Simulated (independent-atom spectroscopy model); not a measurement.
# X-ray reflectivity of MoSe₂ / MgO / ZnSe / In / Si

Calculated: specular X-ray reflectivity by Parratt recursion with Névot-Croce roughness and Henke factors; no beam divergence or background; θ is the grazing angle of incidence, not 2θ. Photon energy 8047.8 eV; layers from the top.

```csv
layer,density (g/cm³),thickness (nm),roughness of its top (nm)
MoSe₂,6.13,9.74,0.19
MgO,3.57,50.5,0.35
ZnSe,4.53,13.4,0.52
In,6.78,24.7,0.46
Si,2.33,substrate,0.92
```

```
θ (°)  log₁₀ R
 0.06    -0.01
 0.07    -0.01
 0.08    -0.01
 0.09    -0.01
  0.1    -0.01
 0.11    -0.01
 0.12    -0.02
 0.13    -0.02
 0.14    -0.02
 0.15    -0.02
 0.16    -0.02
 0.17    -0.02
 0.18    -0.03
 0.19    -0.03
  0.2    -0.03
 0.21    -0.03
 0.22    -0.04
 0.23    -0.04
 0.24    -0.04
 0.25    -0.05
 0.26    -0.06
 0.27    -0.07
 0.28    -0.21
 0.29    -0.12
  0.3    -0.58
 0.31    -0.15
 0.32    -0.36
 0.33    -0.36
 0.34    -0.23
 0.35    -0.61
 0.36    -0.63
 0.37    -0.41
 0.38    -0.63
 0.39    -0.92
  0.4    -1.01
 0.41    -0.79
 0.42    -0.71
 0.43    -1.03
 0.44    -1.83
 0.45    -1.11
 0.46    -1.01
 0.47    -1.35
 0.48    -1.80
 0.49    -1.73
  0.5    -1.82
 0.51    -1.77
 0.52    -1.63
 0.53    -1.91
 0.54    -3.43
 0.55    -2.03
 0.56    -1.72
 0.57    -1.99
 0.58    -3.64
 0.59    -2.27
  0.6    -1.93
 0.61    -2.10
 0.62    -2.55
 0.63    -2.42
 0.64    -2.29
 0.65    -2.35
```

The reflectivity stays below one half from 0.35° on. Away from its ends the grid shows 11 minima deeper than 0.02 in log₁₀ R, and log₁₀ R is -2.3 at 0.65°.
